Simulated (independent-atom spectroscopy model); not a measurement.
Simulated ion backscattering from a thin film (Rutherford cross sections with L'Ecuyer screening, mean atomic weights, no energy loss or resonances); ideal resolution, and atoms about as light as the ion give no peak. Conditions: 2.3 MeV ⁴He ions, scattering angle 170°.

Q: Every element of the compound shows at least one peak. Which elements are present, and in what ratio?

```csv
energy (keV),relative intensity
169,2.1
834,34.7
1693,100.0
```

In this model the signal per atom, relative to the largest, is 0.00713 for the peak at 169, 0.0992 for the peak at 834, 1.00 for the peak at 1693.

A: Li₆Cr₂O₇. Assignments: 169 Li, 834 O, 1693 Cr. Intensity over signal per atom gives Li 2.1/0.00713 ≈ 300, O 34.7/0.0992 ≈ 350, Cr 100.0/1.00 ≈ 100, in the ratio 6 : 7 : 2.
